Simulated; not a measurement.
The cell whose phonons are given is a generated cell of Sn: the first start was made by placing the elements on the sites of a structure type, and the end was not matched to a known phase here, so it may be hypothetical. Known forms of Sn include space group No. 141, 227.

Phonons of a relaxed structure of Sn by density-functional perturbation theory (low response-accuracy setting, no LO–TO term) at Γ and zone-boundary points with q components 0 or ½ of the primitive reciprocal vectors. Calculation: PBEsol (plane waves to 420 eV, PAW, scalar-relativistic). Γ-centred k-mesh 6×6×6, Fermi–Dirac smearing 0.05 eV. The values are rounded to 5 cm⁻¹; in metals and narrow-gap cells they move by 10 % and more with mesh and smearing.

```
CELL_PARAMETERS angstrom
      5.99954     0.00000     0.00000
      0.00000     5.99954     0.00000
      0.00000     0.00000     5.99954
ATOMIC_POSITIONS crystal
  Sn 0.25000 0.00000 0.50000
  Sn 0.75000 0.00000 0.50000
  Sn 0.00000 0.50000 0.25000
  Sn 0.00000 0.50000 0.75000
  Sn 0.50000 0.25000 0.00000
  Sn 0.50000 0.75000 0.00000
  Sn 0.00000 0.00000 0.00000
  Sn 0.50000 0.50000 0.50000
```

Space group Pm-3n (No. 223).

```csv
q,wavenumbers (cm⁻¹; i marks imaginary)
Γ,"30i (×3), 0 (×3), 10 (×3), 15 (×3), 25 (×3), 75 (×6), 150, 155 (×2)"
"X (½, 0, 0)","40i (×2), 35i (×2), 10i (×2), 10 (×2), 25 (×2), 40 (×2), 50 (×2), 65 (×2), 75 (×2), 80 (×2), 105 (×2), 150 (×2)"
"M (½, ½, 0)","45i (×2), 25i (×3), 20i, 10i, 0, 10, 35 (×2), 45 (×3), 55, 60, 65 (×3), 100 (×2), 105, 110, 150"
"R (½, ½, ½)","10i (×6), 25 (×4), 55 (×2), 60 (×6), 110 (×6)"
```

It is dynamically unstable: imaginary modes at Γ (30i cm⁻¹), X (½, 0, 0) (40i cm⁻¹), M (½, ½, 0) (45i cm⁻¹) and, more weakly, R (½, ½, ½) (10i cm⁻¹).

Following the mode at M (½, ½, 0) (one member of a degenerate set): The pattern moves Sn by 1.00 (largest amplitude of each element, relative to the largest of all) and lowers the symmetry to Cmme (No. 67) in a cell of 16 atoms. On relaxation it does not go back: it reaches Cmme (No. 67), 0.02 eV/atom below the parent; volume +1.0 %.

Sn is taken in the orthorhombic space group Cmme (No. 67), Pearson symbol oS32. Lattice parameters: a = 12.147 Å, b = 12.557 Å, c = 5.720 Å, α = β = γ = 90.00°. Sn1 on 8n is surrounded by 5 Sn at 2.972–3.235 Å and 5 Sn at 3.416–3.473 Å and 2 Sn at 3.721 Å. Sn2 on 8m has 5 Sn at 3.084–3.235 Å and 4 Sn at 3.413–3.499 Å. Sn3 on 8j sees 10 Sn at 3.087–3.499 Å and 2 Sn at 3.721 Å (no clear gap to further neighbours). Sn4 on 4g sees 4 Sn at 3.104–3.108 Å and 6 Sn at 3.416–3.426 Å. Sn5 on 4b is surrounded by 12 Sn at 3.275–3.473 Å. (Neighbours: up to the widest gap in distance over summed covalent radii, below 1.35, at either atom.)
(The calculation used a cell of 16 atoms; values per cell refer to that cell.)

Following the mode at X (½, 0, 0) (one member of a degenerate set): The pattern moves Sn by 1.00 (largest amplitude of each element, relative to the largest of all) and lowers the symmetry to Pmma (No. 51) in a cell of 16 atoms. On relaxation it does not go back: it reaches Pmma (No. 51), 0.02 eV/atom below the parent; volume +1.1 %.

```cif
data_Sn16
_chemical_formula_sum 'Sn16'
_space_group_name_H-M_alt 'Pmma'
_space_group_IT_number 51
_space_group_name_Hall '-P 2a 2a'
_cell_length_a 12.51323
_cell_length_b 6.02055
_cell_length_c 5.79576
_cell_angle_alpha 90.000
_cell_angle_beta 90.000
_cell_angle_gamma 90.000
loop_
_atom_site_label
_atom_site_type_symbol
_atom_site_symmetry_multiplicity
_atom_site_Wyckoff_symbol
_atom_site_fract_x
_atom_site_fract_y
_atom_site_fract_z
_atom_site_occupancy
Sn1 Sn 4 i 0.12628 0.00000 0.47758 1
Sn2 Sn 4 j 0.04875 0.50000 0.74697 1
Sn3 Sn 4 k 0.75000 0.24406 0.02851 1
Sn4 Sn 2 a 0.00000 0.00000 0.00000 1
Sn5 Sn 2 f 0.25000 0.50000 0.43617 1
```

No spin polarisation in the result.
